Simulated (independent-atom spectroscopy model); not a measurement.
# X-ray reflectivity of MgO / Fe / NiO / SiO₂ / Si

Simulated: specular X-ray reflectivity by Parratt recursion with Névot-Croce roughness and Henke factors; no beam divergence or background; θ is the grazing angle of incidence, not 2θ. Photon energy 17479.3 eV; layers from the top.

```csv
layer,density (g/cm³),thickness (nm),roughness of its top (nm)
MgO,3.42,42.6,0.48
Fe,7.03,18.7,0.45
NiO,6.62,7.54,0.41
SiO₂,1.97,24.2,0.86
Si,2.33,substrate,0.2
```

(θ (°), log₁₀ R): (0.060, 0.00), (0.070, 0.00), (0.080, 0.00), (0.090, 0.00), (0.100, 0.00), (0.110, 0.00), (0.120, -0.01), (0.130, -0.22), (0.140, -0.04), (0.150, -0.14), (0.160, -0.07), (0.170, -0.25), (0.180, -0.56), (0.190, -1.18), (0.200, -0.95), (0.210, -1.39), (0.220, -1.23), (0.230, -2.10), (0.240, -1.60), (0.250, -2.12), (0.260, -1.53), (0.270, -1.68), (0.280, -3.28), (0.290, -2.68), (0.300, -3.34), (0.310, -1.89), (0.320, -1.96), (0.330, -2.96), (0.340, -2.55), (0.350, -2.74), (0.360, -2.83), (0.370, -2.59), (0.380, -3.24), (0.390, -2.55), (0.400, -2.49), (0.410, -3.33), (0.420, -3.87), (0.430, -4.32), (0.440, -3.21), (0.450, -2.76), (0.460, -3.07), (0.470, -3.81), (0.480, -3.24), (0.490, -3.54), (0.500, -3.40), (0.510, -3.60), (0.520, -4.51), (0.530, -3.30), (0.540, -3.15), (0.550, -3.90)

The reflectivity stays below one half from 0.18° on. Away from its ends the grid shows 15 minima deeper than 0.02 in log₁₀ R, and log₁₀ R is -3.9 at 0.55°. Above the critical angle this step would barely resolve the fastest fringes.
